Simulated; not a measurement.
Rb3Hg: distorted cells

Level of theory: DFT PBE, scalar-relativistic, plane waves, PAW.

Settings: cutoff 420 eV, Γ-centred mesh 6×6×6 on the computed 4-atom cell, Gaussian smearing of 0.10 eV; no spin polarisation.

Reference cell:

```yaml
crystal:
  lattice:
    - [6.33022, 0.00000, 0.00000]
    - [0.00000, 6.33022, 0.00000]
    - [0.00000, 0.00000, 6.33022]
  atoms:
    - { symbol: Rb, position: [0.00000, 0.50000, 0.50000] }
    - { symbol: Rb, position: [0.50000, 0.00000, 0.50000] }
    - { symbol: Rb, position: [0.50000, 0.50000, 0.00000] }
    - { symbol: Hg, position: [0.00000, 0.00000, 0.00000] }
```

Each variant moves atoms of this cell by the vectors given, if any (Å), and then applies a symmetric strain (tensor components, Cartesian axes). The reference cell isn't relaxed at this level. Energies are per atom at zero smearing, counted from the lowest variant. Pressure is positive in compression.

1. strain (xx yy zz yz xz xy, %) -3.59 -3.59 -1.32 -1.51 -1.51 4.00; moves: Rb1 (0.045, 0.149, 0.063); Rb2 (-0.149, -0.045, -0.063); Rb3 (0.128, -0.128, 0.000); Hg4 (-0.024, 0.024, 0.000)
2. strain (xx yy zz yz xz xy, %) 4.12 4.12 4.12 -1.00 -1.00 -1.00
3. strain (xx yy zz yz xz xy, %) 4.16 1.23 1.23 -5.23 -6.00 -6.00

```csv
result,ΔE (meV/atom),P (GPa),largest force (eV/Å)
A,3.2,0.37,0.07
B,8.1,-0.11,0.00
C,0.0,-0.31,0.00
```

Which variant gave which result?

A is 1, B is 3, C is 2. The pressure falls as the cell grows: from the smallest volume to the largest the variants are 1, 3, 2.

Spin–orbit coupling is left out, which can shift energies with elements as heavy as these.

Time and hardware: 3 timed runs behind this (PBE single point; inputs of 4 atoms) took 30 to 89 s of wall time each, on one thread (processor not recorded). Launch command: `dft run input.yaml --threads 1 --pin off --max-ram 1331MiB --backend cpu --events-out ev --progress --plain --runs-dir out`. The program was a development build.
